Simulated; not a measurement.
Input file for the program:

Input:
```yaml
crystal:
  lattice:
    - [2.7749721811, 0.0, 0.0]
    - [-1.3874860906, 2.4031964036, 0.0]
    - [0.0, 0.0, 17.937050889]
  atoms:
    - { symbol: Re, position: [0.0, 0.0, 0.6250917601] }
    - { symbol: Re, position: [0.3333333333, 0.6666666667, 0.7497252177] }
    - { symbol: Re, position: [0.0, 0.0, 0.8749515176] }
    - { symbol: Re, position: [0.3333333333, 0.6666666667, 0.0] }
    - { symbol: Re, position: [0.0, 0.0, 0.1250484824] }
    - { symbol: Re, position: [0.3333333333, 0.6666666667, 0.2502747823] }
    - { symbol: Re, position: [0.0, 0.0, 0.3749082399] }
    - { symbol: Re, position: [0.6666666667, 0.3333333333, 0.5] }
kpoints:
  mp_grid: { grid: [17, 17, 3] }
basis: { xc_grid: 2 }
hamiltonian:
  xc: pbe
  pseudopotentials: { paw: { folder: ./paw }, kind: paw }
scf:
  occupations: { method: gaussian, width: 0.1 }
relax:
  f_tol: 0.01
  max_steps: 60
  cell: { stress_tol: 0.015 }
output: { eigenvalues: true }
```

Output (shortened):

```
Pseudopotential: Re, paw, valence charge 15
Functional definition: PBE
Crystal: 8 atoms, lattice volume = 119.619 Å³
Basis set: ecut = 420 eV, 2363 PW (Γ), exchange–correlation on 40×40×240 points (8 copies of the dense FFT grid, shifted against one another)
Bands: 72, of which v1, the nominal top of the filled ones, is band 60 counted from 1 (59 counted from 0)
Symmetry: 12 space group operations
Space group: P-6m2 (ITA 187), of the structure as read, at distance tolerance 4.9e-5 Å
k-points: 66 of 867 (time reversal used)
SCF iter   1: F=—  HF=-86955.940102 eV  |F-HF|=—  |Δ(HF+E_count)|=         —  Δρ=6.09e-2  dr2=4.63e0  ethr=3.10e-3  ⟨swp⟩=4.9  Hψ=14039  notcnv=0
preconditioner: auto → Kerker (q_TF=auto, 2.730 Å⁻¹)
SCF iter   2: F=—  HF=-86954.850443 eV  |F-HF|=—  |Δ(HF+E_count)|=    1.09e0  Δρ=3.49e-2  dr2=1.49e0  ethr=3.10e-3  ⟨swp⟩=2.7  Hψ=7168  notcnv=0  defer=331
SCF iter   3: F=—  HF=-86954.395811 eV  |F-HF|=—  |Δ(HF+E_count)|=   4.55e-1  Δρ=3.49e-3  dr2=8.86e-3  ethr=1.24e-3  ⟨swp⟩=3.0  Hψ=8659  notcnv=0  defer=331
SCF iter   4: F=—  HF=-86954.397739 eV  |F-HF|=—  |Δ(HF+E_count)|=   1.93e-3  Δρ=4.88e-4  dr2=6.41e-4  ethr=7.38e-6  ⟨swp⟩=1.7  Hψ=7006  notcnv=0  defer=327
SCF iter   5: F=—  HF=-86954.397716 eV  |F-HF|=—  |Δ(HF+E_count)|=   2.28e-5  Δρ=9.37e-5  dr2=2.64e-5  ethr=5.34e-7  ⟨swp⟩=2.6  Hψ=6186  notcnv=0  defer=327
SCF iter   6: F=—  HF=-86954.397720 eV  |F-HF|=—  |Δ(HF+E_count)|=   3.83e-6  Δρ=1.38e-5  dr2=1.09e-6  ethr=2.20e-8  ⟨swp⟩=2.0  Hψ=6302  notcnv=0  defer=327
SCF iter   7: F=-86954.397720 eV  HF=-86954.397720 eV  |F-HF|=2.19e-8  |Δ(HF+E_count)|=   1.69e-8  Δρ=3.43e-6  dr2=2.90e-8  ethr=8.33e-11  ⟨swp⟩=9.6  Hψ=17866  notcnv=0
SCF 1 converged in 7 iterations: F = -86954.397720 eV  dr2 = 2.90e-8
relax step   1: F+E_penalty+E_count = -86954.39771994 eV  Δ(F+E_penalty+E_count) = +0.000e0 eV  max|allowed force component| = 1.153e-2 eV/Å  Δτ_max = 0.0000 Å  P = -0.028 GPa  Ω = 119.619 Å³  (7 SCF iters, dr2 threshold 1.00e-7 eV, accepted)
Crystal: 8 atoms, lattice volume = 119.593 Å³
Basis set: ecut = 420 eV, 2351 PW (Γ), exchange–correlation on 40×40×240 points (8 copies of the dense FFT grid, shifted against one another)
iter 1 solved again at ethr=5.22e-6 eV; its pass at ethr=3.10e-3 eV (dr2=6.27e-3 eV) is discarded
SCF iter   1: F=—  HF=-86954.397627 eV  |F-HF|=—  |Δ(HF+E_count)|=         —  Δρ=6.83e-4  dr2=6.30e-3  ethr=5.22e-6  ⟨swp⟩=2.5  Hψ=16123  notcnv=0
preconditioner: auto → Kerker (q_TF=auto, 2.730 Å⁻¹)
SCF iter   2: F=—  HF=-86954.397541 eV  |F-HF|=—  |Δ(HF+E_count)|=   8.60e-5  Δρ=4.00e-4  dr2=2.52e-3  ethr=5.22e-6  ⟨swp⟩=1.0  Hψ=4752  notcnv=0
SCF iter   3: F=—  HF=-86954.397483 eV  |F-HF|=—  |Δ(HF+E_count)|=   5.78e-5  Δρ=4.93e-5  dr2=1.23e-5  ethr=2.10e-6  ⟨swp⟩=1.0  Hψ=4752  notcnv=0
SCF iter   4: F=—  HF=-86954.397479 eV  |F-HF|=—  |Δ(HF+E_count)|=   3.44e-6  Δρ=6.68e-6  dr2=7.64e-7  ethr=1.03e-8  ⟨swp⟩=1.4  Hψ=5045  notcnv=0
iter 5 did not close the SCF: its close was put off for the readings that it lacked (scf_convergence_deferred on its scf_iter line)
SCF iter   5: F=-86954.397479 eV  HF=-86954.397479 eV  |F-HF|=1.51e-8  |Δ(HF+E_count)|=   1.00e-8  Δρ=2.30e-6  dr2=1.83e-8  ethr=6.37e-10  ⟨swp⟩=1.3  Hψ=4863  notcnv=0
SCF iter   6: F=-86954.397479 eV  HF=-86954.397479 eV  |F-HF|=8.73e-11  |Δ(HF+E_count)|=  9.75e-10  Δρ=3.97e-7  dr2=1.74e-10  ethr=1.52e-11  ⟨swp⟩=2.9  Hψ=13038  notcnv=0
SCF 2 converged in 6 iterations: F = -86954.397479 eV  dr2 = 1.74e-10
relax step   2: F+E_penalty+E_count = -86954.39747933 eV  Δ(F+E_penalty+E_count) = +2.406e-4 eV  max|allowed force component| = 2.981e-2 eV/Å  Δτ_max = 0.0046 Å  P = +0.056 GPa  Ω = 119.593 Å³  energy of the carried Pulay correction = +1.497e-5 eV  (6 SCF …
Crystal: 8 atoms, lattice volume = 119.611 Å³
iter 1 solved again at ethr=2.71e-6 eV; its pass at ethr=3.10e-3 eV (dr2=3.25e-3 eV) is discarded
SCF iter   1: F=—  HF=-86954.397913 eV  |F-HF|=—  |Δ(HF+E_count)|=         —  Δρ=4.60e-4  dr2=3.22e-3  ethr=2.71e-6  ⟨swp⟩=2.1  Hψ=15731  notcnv=0
preconditioner: auto → Kerker (q_TF=auto, 2.730 Å⁻¹)
SCF iter   2: F=—  HF=-86954.397877 eV  |F-HF|=—  |Δ(HF+E_count)|=   3.62e-5  Δρ=2.71e-4  dr2=1.29e-3  ethr=2.69e-6  ⟨swp⟩=1.0  Hψ=4752  notcnv=0
SCF iter   3: F=—  HF=-86954.397851 eV  |F-HF|=—  |Δ(HF+E_count)|=   2.65e-5  Δρ=3.42e-5  dr2=5.93e-6  ethr=1.08e-6  ⟨swp⟩=1.0  Hψ=4752  notcnv=0
SCF iter   4: F=—  HF=-86954.397852 eV  |F-HF|=—  |Δ(HF+E_count)|=   1.68e-6  Δρ=4.96e-6  dr2=4.43e-7  ethr=4.94e-9  ⟨swp⟩=1.3  Hψ=4932  notcnv=0
SCF iter   5: F=—  HF=-86954.397852 eV  |F-HF|=—  |Δ(HF+E_count)|=   6.94e-9  Δρ=1.72e-6  dr2=1.18e-8  ethr=3.69e-10  ⟨swp⟩=1.2  Hψ=4820  notcnv=0
SCF iter   6: F=—  HF=-86954.397852 eV  |F-HF|=—  |Δ(HF+E_count)|=  7.13e-10  Δρ=2.73e-7  dr2=1.12e-10  ethr=9.82e-12  ⟨swp⟩=2.1  Hψ=6157  notcnv=0
SCF iter   7: F=-86954.397852 eV  HF=-86954.397852 eV  |F-HF|=2.91e-11  |Δ(HF+E_count)|=  1.46e-11  Δρ=5.83e-8  dr2=5.96e-12  ethr=1.00e-12  ⟨swp⟩=6.2  Hψ=19872  notcnv=0
SCF 3 converged in 7 iterations: F = -86954.397852 eV  dr2 = 5.96e-12
relax step   3: F+E_penalty+E_count = -86954.39785243 eV  Δ(F+E_penalty+E_count) = -1.325e-4 eV  max|allowed force component| = 1.489e-3 eV/Å  Δτ_max = 0.0015 Å  P = -0.002 GPa  Ω = 119.611 Å³  energy of the carried Pulay correction = +4.683e-6 eV  (7 SCF iters, accepted)
Crystal: 8 atoms, lattice volume = 119.611 Å³
iter 1 solved again at ethr=1.56e-8 eV; its pass at ethr=3.10e-3 eV (dr2=1.87e-5 eV) is discarded
SCF iter   1: F=—  HF=-86954.397851 eV  |F-HF|=—  |Δ(HF+E_count)|=         —  Δρ=1.94e-5  dr2=9.84e-9  ethr=1.56e-8  ⟨swp⟩=3.9  Hψ=28256  notcnv=0
preconditioner: auto → Kerker (q_TF=auto, 2.730 Å⁻¹)
SCF iter   2: F=—  HF=-86954.397855 eV  |F-HF|=—  |Δ(HF+E_count)|=   4.39e-6  Δρ=9.85e-6  dr2=2.54e-9  ethr=8.20e-12  ⟨swp⟩=2.4  Hψ=8960  notcnv=0
SCF iter   3: F=—  HF=-86954.397855 eV  |F-HF|=—  |Δ(HF+E_count)|=   1.84e-7  Δρ=2.51e-7  dr2=1.93e-11  ethr=2.12e-12  ⟨swp⟩=1.0  Hψ=4752  notcnv=0
iter 4 did not close the SCF: its close was put off for the readings that it lacked (scf_convergence_deferred on its scf_iter line)
SCF iter   4: F=-86954.397855 eV  HF=-86954.397855 eV  |F-HF|=0.00e0  |Δ(HF+E_count)|=  8.73e-11  Δρ=6.18e-8  dr2=3.78e-12  ethr=1.00e-12  ⟨swp⟩=1.0  Hψ=4752  notcnv=0
iter 5 did not close the SCF: its close was put off for the readings that it lacked (scf_convergence_deferred on its scf_iter line)
SCF iter   5: F=-86954.397855 eV  HF=-86954.397855 eV  |F-HF|=1.46e-11  |Δ(HF+E_count)|=    0.00e0  Δρ=9.11e-9  dr2=8.70e-14  ethr=1.00e-12  ⟨swp⟩=1.0  Hψ=4752  notcnv=0
iter 6 did not close the SCF: its close was put off for the readings that it lacked (scf_convergence_deferred on its scf_iter line)
SCF iter   6: F=-86954.397855 eV  HF=-86954.397855 eV  |F-HF|=0.00e0  |Δ(HF+E_count)|=    0.00e0  Δρ=2.04e-9  dr2=4.91e-15  ethr=1.00e-12  ⟨swp⟩=1.0  Hψ=4752  notcnv=0
iter 7 did not close the SCF: its close was put off for the readings that it lacked (scf_convergence_deferred on its scf_iter line)
SCF iter   7: F=-86954.397855 eV  HF=-86954.397855 eV  |F-HF|=1.46e-11  |Δ(HF+E_count)|=    0.00e0  Δρ=3.47e-10  dr2=1.71e-16  ethr=1.00e-12  ⟨swp⟩=1.0  Hψ=4752  notcnv=0
SCF iter   8: F=-86954.397855 eV  HF=-86954.397855 eV  |F-HF|=0.00e0  |Δ(HF+E_count)|=    0.00e0  Δρ=6.92e-11  dr2=6.69e-18  ethr=1.00e-12  ⟨swp⟩=1.2  Hψ=9840  notcnv=0
SCF 4 converged in 8 iterations: F = -86954.397855 eV  dr2 = 6.69e-18
relax step   4: F+E_penalty+E_count = -86954.39785543 eV  Δ(F+E_penalty+E_count) = -3.002e-6 eV  max|allowed force component| = 1.488e-3 eV/Å  Δτ_max = 0.0000 Å  P = -0.002 GPa  Ω = 119.611 Å³  stress off target by 2.66e-3 GPa  SCF on the basis re-selected at …
basis re-selected at this cell: Δ(F+E_penalty+E_count) = -3.002e-6 eV, ΔP =  0.000 GPa vs the last step
the relaxation is at rest under the 12 symmetry operations that the run kept from its start: a minimum is not shown …
SCF converged after 8 iterations
Stability not checked: this state was not tested for a lower state beside it, because too few of the mixer's solves of this state at the end of the SCF gave a …
Free energy (F): -86954.397855 eV
Harris-Foulkes:  -86954.397855 eV  (|F-HF|=0.00e0)
Internal energy: -86954.372555 eV  (E = F + TS)
E sigma→0 (E₀):  -86954.385205 eV
Entropy (-TS):   -0.025300 eV (-3.162 meV/atom)
Fermi energy:    23.629810 eV
--- Per-component energies (eV) ---
  E_band       = -617.775124
  E_kinetic    = 4178.447441
  E_local      = -6279.252617  (includes V_loc(G=0)·N_el)
  E_nonlocal   = 640.325484
  E_hartree    = 2186.774879
  E_xc         = -2851.323442
  E_vxc        = -2319.249373  (∫ρ·V_xc dr)
  E_paw        = -69636.174846  (= ΣΔE_a)
  E_vpaw       = -1211.596215  (= ΣTr[D̂ρ^β])
  E_aug_tail   = 0.000399  (compensation charges beyond the density's cutoff)
  E_ewald      = -15193.169853
  E_smearing   = -0.025300  (= −TS)
  E_closure    = 0.000000  (closes the sum)
  Σ components = -86954.397855   (vs F -86954.397855, Δ=0.00e0)
  [band-id]    e_kinetic+e_local+e_nonlocal+2·e_hartree+e_vxc+e_vpaw+e_augmentation_tail = -617.775124   (vs E_band -617.775124, Δ=-1.59e-7)
--- Forces (eV/Å), atoms counted from 1 ---
  atom   1  Re     0.00000000     0.00000000     0.00070554
  atom   2  Re     0.00000000     0.00000000    -0.00148816
  atom   3  Re     0.00000000     0.00000000     0.00077786
  atom   4  Re     0.00000000     0.00000000     0.00000000
  atom   5  Re     0.00000000     0.00000000    -0.00077786
  atom   6  Re     0.00000000     0.00000000     0.00148816
  atom   7  Re     0.00000000     0.00000000    -0.00070554
  atom   8  Re     0.00000000     0.00000000     0.00000000
  max |Σ_I F_I| component: 3.50e-17 eV/Å
--- Stress (GPa, compression-positive) ---
       -0.002656       0.000000       0.000000
        0.000000      -0.002656       0.000000
        0.000000       0.000000      -0.001143
  P = ⅓ Tr σ = -0.0022 GPa (-0.022 kbar)
--- Band table (eV; the first three rows and the last of 66) ---
  k-point 0: bands = ["-56.2785", "-56.2400", "-56.2196", "-56.1826", "-56.1781", "-56.1594", "-56.1037", "-56.0800", "-18.6901", "-18.5172", "-18.5012", "-18.1331", "-18.0695", "-17.7083", "-17.7083", "-17.6784", "-17.6720", "-17.6720", "-17.6681", …
  k-point 1: bands = ["-56.2785", "-56.2402", "-56.2188", "-56.1867", "-56.1731", "-56.1609", "-56.1037", "-56.0800", "-18.6778", "-18.5905", "-18.3932", "-18.2562", "-17.9437", "-17.7993", "-17.7082", "-17.7082", "-17.6726", "-17.6726", "-17.6228", …
  k-point 2: bands = ["-56.2755", "-56.2371", "-56.2171", "-56.1805", "-56.1759", "-56.1573", "-56.1017", "-56.0783", "-18.6778", "-18.5092", "-18.4930", "-18.1366", "-18.0741", "-17.7371", "-17.7175", "-17.7019", "-17.6925", "-17.6893", "-17.6804", …
  k-point 65: bands = ["-56.1695", "-56.1390", "-56.1388", "-56.1194", "-56.1194", "-56.0662", "-56.0355", "-56.0352", "-18.4567", "-18.4556", "-18.4233", "-18.3863", "-18.3667", "-18.3387", "-18.3148", "-18.2913", "-18.2555", "-18.2108", "-18.1933", …
--- Relaxed structure (3 steps of the walk, 2 accepted, 1 SCFs on fresh bases) ---
  F+E_penalty+E_count = -86954.39785543 eV   max|allowed force component| = 1.488e-3 eV/Å   (the final SCF, on the basis selected at the relaxed cell)
  cell:  # Å, volume = 119.6107 Å³
    - [2.775786536674282, 2.887597658351327e-11, 0.0]
    - [-1.3878932683621485, 2.403901656228316, 0.0]
    - [0.0, 0.0, 17.925332474865147]
  atoms:
    - { symbol: Re, position: [-9.251858538004444e-18, -2.0816681711721688e-17, 0.6250269463736315] }
    - { symbol: Re, position: [0.33333333333333337, 0.6666666666666667, 0.749643452519876] }
    - { symbol: Re, position: [-9.251858538004445e-18, -2.0816681711721688e-17, 0.8749218725744293] }
    - { symbol: Re, position: [0.33333333333333337, 0.6666666666666667, 0.0] }
    - { symbol: Re, position: [-9.251858538004445e-18, -2.0816681711721688e-17, 0.12507812742557067] }
    - { symbol: Re, position: [0.33333333333333337, 0.6666666666666667, 0.2503565474801241] }
    - { symbol: Re, position: [-9.251858538004445e-18, -2.0816681711721688e-17, 0.37497305362636846] }
    - { symbol: Re, position: [0.6666666666666669, 0.3333333333333333, 0.5] }
```

Cost: roughly 2.5 core-minutes on shared cores.

The start of the workflow was typed in or built on a structure type; neither database checked (COD, Materials Project) lists it. It is not the phase usual at ambient conditions (space group No. 194). The PBE relaxation kept the symmetry of its start; its stability against distortions is not shown here. No spin polarisation was allowed. Spin–orbit coupling is left out wherever it is not named.

Potentials: the earlier of the program's two PAW sets.

The program is a plane-wave DFT code.
